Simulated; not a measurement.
An ordered 4-atom cell of MgZnTe2 on the zincblende lattice (P-4m2) (r2SCAN geometry), in the program:

```cif
data_structure
_symmetry_space_group_name_H-M 'P-4m2'
_symmetry_Int_Tables_number 115
_cell_length_a 4.4327
_cell_length_b 4.4327
_cell_length_c 6.3420
_cell_angle_alpha 90.000
_cell_angle_beta 90.000
_cell_angle_gamma 90.000
_cell_volume 124.61
loop_
_atom_site_label
_atom_site_type_symbol
_atom_site_symmetry_multiplicity
_atom_site_Wyckoff_symbol
_atom_site_fract_x
_atom_site_fract_y
_atom_site_fract_z
_atom_site_occupancy
Mg1 Mg 1 a 0.00000 0.00000 0.00000 1
Te1 Te 2 g 0.00000 0.50000 0.26494 1
Zn1 Zn 1 c 0.50000 0.50000 0.50000 1
```

G0W0@PBE with 468 empty bands, a screening cutoff of 140 eV and a 4×4×2 mesh (PAW, contour deformation) gives 2.540 eV over the mesh points, from a PBE gap of 1.568 eV; it sums over 495 bands with 481 plane waves in the screening and a wave cutoff of 420 eV. G0W0 here is at a finite number of bands, screening cutoff and k mesh, not at the basis limit. The calculation is spin-unpolarised, and the structure need not be a phase that has been made.

Q: Another run gave a Kohn-Sham gap of 1.353 eV and a G0W0 gap of 2.412 eV, summing over 495 bands with 481 plane waves in the screening and a wave cutoff of 420 eV. What was changed?

A: Starting point LDA. The Kohn-Sham gap has moved while bands and screening basis stay.

Q: Estimate the gap with starting point HSE06.

A: 3.047 eV (+0.507 eV), from a Kohn-Sham gap of 2.500 eV.

No spin-orbit coupling is included; it can move band edges with weight on the heavy atoms by tenths of an eV.

With a shallow d shell on the cation, G0W0 converges slowly in bands and cutoff, so these values are in doubt.

Timing: 3 timed runs behind this (inputs of 4 atoms) took 9.9 to 17 min of wall time each, on 2 threads of Arm Neoverse V1. Launch command: `dft run input.yaml --threads 2 --pin off --max-ram 3686MiB --backend cpu --events-out ev --progress --plain --runs-dir out`. The hosts were shared, and the program was a development build.
